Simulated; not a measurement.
Values for one crystal, relaxed and computed with DFT-LDA with PAW potentials; other levels are named.

| Property | Value |
|---|---|
| Volume per atom | 20.77 Å³ |
| Electronic character | gap tiny or zero (0.05 eV on the k-mesh, which can miss a closing between its points), with almost no states at the Fermi level |
| Density of states at the Fermi level | 0.00 states/eV per atom (mean over ±0.08 eV) |
| Pressure derivative B′ | 4.3 |
| Bulk modulus (Birch–Murnaghan fit) | 55.5 GPa |
| Formation energy from the elements (no fitted shifts) | -0.72 eV/atom |

Problem. Which compound is it?
(A) SnTe, rock salt
(B) MoP, P-6m2 (Mo on 1a, P on 1f)
(C) TiSi2, Cmcm (Si on 4c, Si on 4c, Ti on 4c)
(D) SrP3, C2/m (Pearson symbol mS32)

Solution. D, SrP3, C2/m (Pearson symbol mS32)

The workflow started from a Materials Project entry (that database holds measured and hypothetical structures alike); the Crystallography Open Database copy checked does not list it. Its standing as an ambient phase is unchecked. Symmetry was held in the LDA relaxation; whether a distortion lowers the energy is not shown. The references are the lowest solids computed at this level, not always the standard phases. Scalar-relativistic: spin–orbit coupling is off unless named, which matters more the heavier the elements.

Potentials: the later of the program's two PAW sets.
